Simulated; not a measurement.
## TiTeSe as a host for K

Method: DFT PBE+D3(BJ), scalar-relativistic, plane waves, PAW.

Settings: cutoff 420 eV, Γ-centred mesh 12×12×6 on the computed 3-atom cell, Gaussian smearing of 0.10 eV; no spin polarisation for the host; each changed cell takes a mesh and smearing chosen by its own gap and starts from the host's moments or customary ones, or runs without spin. Cells and atoms are relaxed to the nearest stationary point that keeps the symmetry of their start (forces under 0.02 to 0.04 eV/Å, stress under 0.1 to 0.2 GPa); energies are at zero smearing, without zero-point or thermal terms.

Relaxed host (gap on the mesh 0 eV):

```
CELL_PARAMETERS angstrom
3.57887 0.00000 0.00000
-1.78944 3.09939 0.00000
0.00000 0.00000 6.22716
ATOMIC_POSITIONS crystal
Ti 0.00000 0.00000 0.97872
Te 0.66667 0.33333 0.27536
Se 0.33333 0.66667 0.74593
```

Cases: (1) 1 K in a 1×1×1 repeat of the cell, at (0.000 0.000 0.542) in fractions of that repeat, 2.43 Å from the nearest atom of the relaxed host.

The table gives the energy per K taken from K metal (negative: uptake is favourable), the mean voltage, the swelling and the final surroundings.

```tsv
case	formula	energy per K (eV)	mean voltage (V)	ΔV (%)	principal strains (%)	nearest host atoms of the first K	gap (eV)	moment (μB/cell)
1	KTiTeSe	-1.28	1.28	+49.7	+28.2 +8.1 +8.1	6 (SeTe) from 3.21 Å	0	1.0
```

Each ion keeps what symmetry its start has, so a lower place off a symmetric site can be missed, above all for H.

Voltages count 1 electron per K and hold for the ions inside the host, not for its break-up into other phases.

Relaxed structure of case 1:

```cif
data_structure
_symmetry_space_group_name_H-M 'P3m1'
_symmetry_Int_Tables_number 156
_cell_length_a 3.8686
_cell_length_b 3.8686
_cell_length_c 7.9804
_cell_angle_alpha 90.000
_cell_angle_beta 90.000
_cell_angle_gamma 120.000
_cell_volume 103.44
loop_
_atom_site_label
_atom_site_type_symbol
_atom_site_symmetry_multiplicity
_atom_site_Wyckoff_symbol
_atom_site_fract_x
_atom_site_fract_y
_atom_site_fract_z
_atom_site_occupancy
Ti1 Ti 1 a 0.00000 0.00000 0.99453 1
Te1 Te 1 c 0.66667 0.33333 0.20625 1
Se1 Se 1 b 0.33333 0.66667 0.81834 1
K1 K 1 a 0.00000 0.00000 0.52919 1
```

Spin-orbit coupling is left out. In KTiTeSe a bond of the host changes by more than 0.6 Å or the volume by a third: the framework has rearranged or swollen or shrunk strongly, and the figure may no longer describe a topotactic step.

Cost: 2 runs of about 4.3 core-minutes in all, on Arm Neoverse V1 (shared hosts).